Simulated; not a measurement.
Input:

Input:
```yaml
crystal:
  lattice:
    - [3.9282731871, 0.0, 0.0]
    - [-1.9641365935, 3.401984373, 0.0]
    - [0.0, 0.0, 5.1278756035]
  atoms:
    - { symbol: Ni, position: [0.0, 0.0, 0.0] }
    - { symbol: Ni, position: [0.0, 0.0, 0.5] }
    - { symbol: Sb, position: [0.3333333333, 0.6666666667, 0.25] }
    - { symbol: Sb, position: [0.6666666667, 0.3333333333, 0.75] }
kpoints:
  mp_grid: { grid: [12, 12, 8] }
hamiltonian:
  xc: r2scan
  pseudopotentials: { kind: paw }
scf:
  occupations: { method: gaussian, width: 0.05 }
relax:
  f_tol: 0.01
  max_steps: 60
  cell: { stress_tol: 0.015 }
output: { eigenvalues: true }
```

Output (shortened):

```
Pseudopotential: Ni, paw, valence charge 18
Pseudopotential: Sb, paw, valence charge 15
Functional definition: r2SCAN
Crystal: 4 atoms, lattice volume = 68.529 Å³
Basis set: ecut = 500 eV, 1729 PW (Γ), exchange–correlation on 120×120×160 points (64 copies of the dense FFT grid, shifted against one another)
Bands: 40, of which v1, the nominal top of the filled ones, is band 33 counted from 1 (32 counted from 0)
Symmetry: 24 space group operations
Space group: P63/mmc (ITA 194), of the structure as read, at distance tolerance 4.1e-5 Å
k-points: 95 of 1152
SCF iter   1: F=—  HF=-24689.741792 eV  |F-HF|=—  |Δ(HF+E_count)|=         —  Δρ=2.87e-2  dr2=4.51e-1  dr2_τ=1.03e-1  ethr=1.77e-3  ⟨swp⟩=6.5  Hψ=15228  notcnv=0  defer=11
preconditioner: auto → Kerker (q_TF=auto, 2.711 Å⁻¹)
SCF iter   2: F=—  HF=-24689.892621 eV  |F-HF|=—  |Δ(HF+E_count)|=   1.51e-1  Δρ=2.55e-2  dr2=2.44e-1  dr2_τ=2.37e-3  ethr=6.84e-4  ⟨swp⟩=2.8  Hψ=6400  notcnv=0  defer=203
SCF iter   3: F=—  HF=-24689.856344 eV  |F-HF|=—  |Δ(HF+E_count)|=   3.63e-2  Δρ=8.26e-3  dr2=3.83e-2  dr2_τ=1.66e-4  ethr=3.69e-4  ⟨swp⟩=2.4  Hψ=5173  notcnv=0  defer=203
SCF iter   4: F=—  HF=-24689.852207 eV  |F-HF|=—  |Δ(HF+E_count)|=   4.14e-3  Δρ=2.92e-3  dr2=2.49e-3  dr2_τ=4.34e-5  ethr=5.80e-5  ⟨swp⟩=2.0  Hψ=5020  notcnv=0  defer=200
SCF iter   5: F=—  HF=-24689.852449 eV  |F-HF|=—  |Δ(HF+E_count)|=   2.42e-4  Δρ=8.09e-4  dr2=2.82e-4  dr2_τ=9.98e-6  ethr=3.78e-6  ⟨swp⟩=2.0  Hψ=6470  notcnv=0  defer=200
SCF iter   6: F=—  HF=-24689.852562 eV  |F-HF|=—  |Δ(HF+E_count)|=   1.13e-4  Δρ=8.28e-4  dr2=3.13e-4  dr2_τ=9.47e-7  ethr=4.28e-7  ⟨swp⟩=2.0  Hψ=5642  notcnv=0  defer=200
SCF iter   7: F=—  HF=-24689.852567 eV  |F-HF|=—  |Δ(HF+E_count)|=   5.53e-6  Δρ=6.29e-4  dr2=1.70e-4  dr2_τ=6.97e-7  ethr=4.28e-7  ⟨swp⟩=1.0  Hψ=3600  notcnv=0  defer=200
SCF iter   8: F=—  HF=-24689.852550 eV  |F-HF|=—  |Δ(HF+E_count)|=   1.71e-5  Δρ=1.88e-4  dr2=1.31e-5  dr2_τ=3.64e-8  ethr=2.57e-7  ⟨swp⟩=1.0  Hψ=3614  notcnv=0  defer=200
SCF iter  10: F=-24689.852553 eV  HF=-24689.852553 eV  |F-HF|=5.24e-9  |Δ(HF+E_count)|=   7.82e-8  Δρ=7.77e-6  dr2=2.23e-8  dr2_τ=3.08e-10  ethr=1.52e-10  ⟨swp⟩=8.8  Hψ=20269  notcnv=0
SCF 1 converged in 10 iterations: F = -24689.852553 eV  dr2 = 2.23e-8
relax step   1: F+E_penalty+E_count = -24689.85255346 eV  Δ(F+E_penalty+E_count) = +0.000e0 eV  max|allowed force component| = 3.238e-17 eV/Å  Δτ_max = 0.0000 Å  P = +0.021 GPa  Ω = 68.529 Å³  (10 SCF iters, dr2 threshold 1.00e-7 eV, accepted)
Crystal: 4 atoms, lattice volume = 68.549 Å³
iter 1 solved again at ethr=5.64e-9 eV; its pass at ethr=3.10e-3 eV (dr2=3.72e-6 eV) is discarded
SCF iter   1: F=—  HF=-24689.852540 eV  |F-HF|=—  |Δ(HF+E_count)|=         —  Δρ=1.24e-4  dr2=5.58e-6  dr2_τ=2.48e-5  ethr=5.64e-9  ⟨swp⟩=3.0  Hψ=19880  notcnv=0
preconditioner: auto → Kerker (q_TF=auto, 2.711 Å⁻¹)
SCF iter   2: F=—  HF=-24689.852572 eV  |F-HF|=—  |Δ(HF+E_count)|=   3.19e-5  Δρ=6.76e-5  dr2=1.20e-6  dr2_τ=2.85e-8  ethr=5.64e-9  ⟨swp⟩=2.2  Hψ=6963  notcnv=0
SCF iter   3: F=—  HF=-24689.852572 eV  |F-HF|=—  |Δ(HF+E_count)|=   1.68e-7  Δρ=5.79e-5  dr2=1.55e-6  dr2_τ=1.07e-8  ethr=1.82e-9  ⟨swp⟩=2.0  Hψ=6344  notcnv=0
SCF iter   4: F=—  HF=-24689.852572 eV  |F-HF|=—  |Δ(HF+E_count)|=   1.22e-7  Δρ=2.38e-5  dr2=2.51e-7  dr2_τ=1.98e-9  ethr=1.82e-9  ⟨swp⟩=2.0  Hψ=4835  notcnv=0
SCF iter   5: F=—  HF=-24689.852572 eV  |F-HF|=—  |Δ(HF+E_count)|=   6.64e-9  Δρ=1.04e-5  dr2=5.53e-8  dr2_τ=5.94e-10  ethr=3.80e-10  ⟨swp⟩=1.1  Hψ=3807  notcnv=0
SCF iter   6: F=-24689.852572 eV  HF=-24689.852572 eV  |F-HF|=3.64e-11  |Δ(HF+E_count)|=  8.73e-10  Δρ=1.59e-6  dr2=1.98e-9  dr2_τ=2.81e-11  ethr=3.40e-11  ⟨swp⟩=4.2  Hψ=13574  notcnv=0
SCF 2 converged in 6 iterations: F = -24689.852572 eV  dr2 = 1.98e-9
relax step   2: F+E_penalty+E_count = -24689.85257170 eV  Δ(F+E_penalty+E_count) = -1.824e-5 eV  max|allowed force component| = 2.139e-17 eV/Å  Δτ_max = 0.0000 Å  P = -0.021 GPa  Ω = 68.549 Å³  energy of the carried Pulay correction = -1.245e-5 eV  (6 SCF …
Crystal: 4 atoms, lattice volume = 68.537 Å³
iter 1 solved again at ethr=9.67e-10 eV; its pass at ethr=3.10e-3 eV (dr2=6.38e-7 eV) is discarded
SCF iter   1: F=—  HF=-24689.852577 eV  |F-HF|=—  |Δ(HF+E_count)|=         —  Δρ=2.70e-5  dr2=8.24e-7  dr2_τ=1.19e-6  ethr=9.67e-10  ⟨swp⟩=2.0  Hψ=16571  notcnv=0
preconditioner: auto → Kerker (q_TF=auto, 2.711 Å⁻¹)
SCF iter   2: F=—  HF=-24689.852579 eV  |F-HF|=—  |Δ(HF+E_count)|=   1.84e-6  Δρ=2.30e-5  dr2=1.89e-7  dr2_τ=2.94e-9  ethr=9.67e-10  ⟨swp⟩=2.0  Hψ=5216  notcnv=0
SCF iter   3: F=—  HF=-24689.852579 eV  |F-HF|=—  |Δ(HF+E_count)|=   2.02e-9  Δρ=1.49e-5  dr2=2.12e-7  dr2_τ=9.78e-10  ethr=2.86e-10  ⟨swp⟩=2.0  Hψ=6641  notcnv=0
SCF iter   4: F=—  HF=-24689.852579 eV  |F-HF|=—  |Δ(HF+E_count)|=   2.21e-8  Δρ=1.09e-5  dr2=4.60e-8  dr2_τ=1.73e-10  ethr=2.86e-10  ⟨swp⟩=2.0  Hψ=4482  notcnv=0
SCF iter   5: F=—  HF=-24689.852579 eV  |F-HF|=—  |Δ(HF+E_count)|=   2.65e-9  Δρ=4.71e-6  dr2=9.95e-9  dr2_τ=8.80e-11  ethr=6.97e-11  ⟨swp⟩=2.1  Hψ=4833  notcnv=0
SCF iter   6: F=-24689.852579 eV  HF=-24689.852579 eV  |F-HF|=4.51e-10  |Δ(HF+E_count)|=  6.80e-10  Δρ=1.49e-6  dr2=9.60e-10  dr2_τ=4.69e-12  ethr=3.95e-12  ⟨swp⟩=3.1  Hψ=14775  notcnv=0
SCF 3 converged in 6 iterations: F = -24689.852579 eV  dr2 = 9.60e-10
relax step   3: F+E_penalty+E_count = -24689.85257892 eV  Δ(F+E_penalty+E_count) = -7.211e-6 eV  max|allowed force component| = 4.626e-17 eV/Å  Δτ_max = 0.0000 Å  P = +0.001 GPa  Ω = 68.537 Å³  energy of the carried Pulay correction = -6.319e-6 eV  (6 SCF …
Crystal: 4 atoms, lattice volume = 68.537 Å³
iter 1 solved again at ethr=9.43e-8 eV; its pass at ethr=3.10e-3 eV (dr2=6.22e-5 eV) is discarded
SCF iter   1: F=—  HF=-24689.852582 eV  |F-HF|=—  |Δ(HF+E_count)|=         —  Δρ=2.35e-6  dr2=1.33e-9  dr2_τ=1.89e-9  ethr=9.43e-8  ⟨swp⟩=3.2  Hψ=26324  notcnv=0
preconditioner: auto → Kerker (q_TF=auto, 2.711 Å⁻¹)
SCF iter   2: F=—  HF=-24689.852582 eV  |F-HF|=—  |Δ(HF+E_count)|=   5.46e-7  Δρ=1.27e-6  dr2=4.92e-10  dr2_τ=7.65e-11  ethr=2.02e-12  ⟨swp⟩=3.5  Hψ=10385  notcnv=0
SCF iter   3: F=—  HF=-24689.852582 eV  |F-HF|=—  |Δ(HF+E_count)|=  1.09e-10  Δρ=1.33e-6  dr2=7.92e-10  dr2_τ=3.28e-11  ethr=1.00e-12  ⟨swp⟩=2.0  Hψ=6720  notcnv=0
SCF iter   4: F=—  HF=-24689.852582 eV  |F-HF|=—  |Δ(HF+E_count)|=  7.28e-11  Δρ=3.44e-7  dr2=8.07e-11  dr2_τ=5.83e-12  ethr=1.00e-12  ⟨swp⟩=1.1  Hψ=3813  notcnv=0
SCF iter   5: F=—  HF=-24689.852582 eV  |F-HF|=—  |Δ(HF+E_count)|=  2.91e-11  Δρ=1.71e-7  dr2=1.74e-11  dr2_τ=1.47e-13  ethr=1.00e-12  ⟨swp⟩=1.0  Hψ=3800  notcnv=0
SCF iter   6: F=-24689.852582 eV  HF=-24689.852582 eV  |F-HF|=7.28e-12  |Δ(HF+E_count)|=    0.00e0  Δρ=3.40e-8  dr2=9.98e-13  dr2_τ=1.74e-14  ethr=1.00e-12  ⟨swp⟩=4.8  Hψ=17855  notcnv=0
SCF 4 converged in 6 iterations: F = -24689.852582 eV  dr2 = 9.98e-13
relax step   4: F+E_penalty+E_count = -24689.85258165 eV  Δ(F+E_penalty+E_count) = -2.731e-6 eV  max|allowed force component| = 4.626e-17 eV/Å  Δτ_max = 0.0000 Å  P = +0.001 GPa  Ω = 68.537 Å³  stress off target by 1.28e-3 GPa  SCF on the basis re-selected at …
basis re-selected at this cell: Δ(F+E_penalty+E_count) = -2.731e-6 eV, ΔP =  0.000 GPa vs the last step
the relaxation is at rest under the 24 symmetry operations that the run kept from its start: a minimum is not shown …
SCF converged after 6 iterations
Stability not checked: this state was not tested for a lower state beside it, because too few of the mixer's solves of this state at the end of the SCF gave a …
Free energy (F): -24689.852582 eV
Harris-Foulkes:  -24689.852582 eV  (|F-HF|=7.28e-12)
Internal energy: -24689.851070 eV  (E = F + TS)
E sigma→0 (E₀):  -24689.851826 eV
Entropy (-TS):   -0.001511 eV (-0.378 meV/atom)
Fermi energy:    15.219906 eV
--- Per-component energies (eV) ---
  E_band       = -933.381826
  E_kinetic    = 985.985860
  E_local      = -11101.504650  (includes V_loc(G=0)·N_el)
  E_nonlocal   = 2020.188144
  E_hartree    = 4866.475949
  E_xc         = -413.355047
  E_vxc        = -441.229815  (∫ρ·V_xc dr)
  E_paw        = -12506.673216  (= ΣΔE_a)
  E_vpaw       = -2160.981155  (= ΣTr[D̂ρ^β])
  E_aug_tail   = 0.000459  (compensation charges beyond the density's cutoff)
  E_vtau       = 31.207512  (kinetic-family band-sum trace: ∫τ·v_τ [+ j·A + Jᵃ·Aᵃ] dr)
  E_ewald      = -8541.380506
  E_core_change = 0.411937  (= ΣΔE_core)
  E_smearing   = -0.001511  (= −TS)
  E_closure    = 0.000000  (closes the sum)
  Σ components = -24689.852582   (vs F -24689.852582, Δ=0.00e0)
  [band-id]    e_kinetic+e_local+e_nonlocal+2·e_hartree+e_vxc+e_vpaw+e_augmentation_tail+e_vtau = -933.381748   (vs E_band -933.381826, Δ=7.86e-5)
--- Forces (eV/Å), atoms counted from 1 ---
  atom   1  Ni     0.00000000     0.00000000     0.00000000
  atom   2  Ni     0.00000000     0.00000000     0.00000000
  atom   3  Sb     0.00000000     0.00000000     0.00000000
  atom   4  Sb     0.00000000     0.00000000     0.00000000
  max |Σ_I F_I| component: 9.25e-18 eV/Å
--- Stress (GPa, compression-positive) ---
        0.001277       0.000000       0.000000
        0.000000       0.001277       0.000000
        0.000000       0.000000       0.001201
  P = ⅓ Tr σ = 0.0013 GPa (0.013 kbar)
--- Band table (eV; the first three rows and the last of 95) ---
  k-point 0: bands = ["-91.7728", "-91.7648", "-50.7414", "-50.7414", "-50.7328", "-50.7328", "-50.7068", "-50.6170", "-14.9436", "-14.9436", "-14.9200", "-14.9023", "-14.8798", "-14.8798", "-14.8797", "-14.8797", "-14.8771", "-14.8771", "1.6043", "6.4686", …
  k-point 1: bands = ["-91.7725", "-91.7651", "-50.7410", "-50.7410", "-50.7331", "-50.7331", "-50.7034", "-50.6204", "-14.9423", "-14.9423", "-14.9192", "-14.9029", "-14.8884", "-14.8884", "-14.8786", "-14.8786", "-14.8709", "-14.8709", "1.6982", "5.8551", …
  k-point 2: bands = ["-91.7716", "-91.7660", "-50.7401", "-50.7401", "-50.7340", "-50.7340", "-50.6937", "-50.6302", "-14.9384", "-14.9384", "-14.9171", "-14.9046", "-14.8999", "-14.8999", "-14.8753", "-14.8753", "-14.8667", "-14.8667", "1.9790", "4.8467", …
  k-point 94: bands = ["-91.7688", "-91.7688", "-50.7375", "-50.7375", "-50.7374", "-50.7374", "-50.6619", "-50.6619", "-14.9327", "-14.9327", "-14.9155", "-14.9155", "-14.8827", "-14.8827", "-14.8705", "-14.8705", "-14.8698", "-14.8698", "5.2510", "5.2510", …
--- Relaxed structure (3 steps of the walk, 3 accepted, 1 SCFs on fresh bases) ---
  F+E_penalty+E_count = -24689.85258165 eV   max|allowed force component| = 4.626e-17 eV/Å   (the final SCF, on the basis selected at the relaxed cell)
  cell:  # Å, volume = 68.5366 Å³
    - [3.930091611460852, -2.8880860720420663e-11, 0.0]
    - [-1.9650458057054145, 3.40355917473966, 0.0]
    - [0.0, 0.0, 5.123733293596537]
  atoms:
    - { symbol: Ni, position: [0.0, 0.0, 0.0] }
    - { symbol: Ni, position: [0.0, 0.0, 0.5] }
    - { symbol: Sb, position: [0.3333333333333333, 0.6666666666666667, 0.25] }
    - { symbol: Sb, position: [0.6666666666666667, 0.33333333333333326, 0.7500000000000001] }
```

Cost: around 90 core-seconds (rough) on shared cores.

Space group P6_3/mmc (NiAs type). The r²SCAN relaxation kept the symmetry of its start. The run is not spin-polarised. Spin–orbit coupling is left out wherever it is not named.

Potentials: the later of the program's two PAW sets.

The program is a plane-wave DFT code.
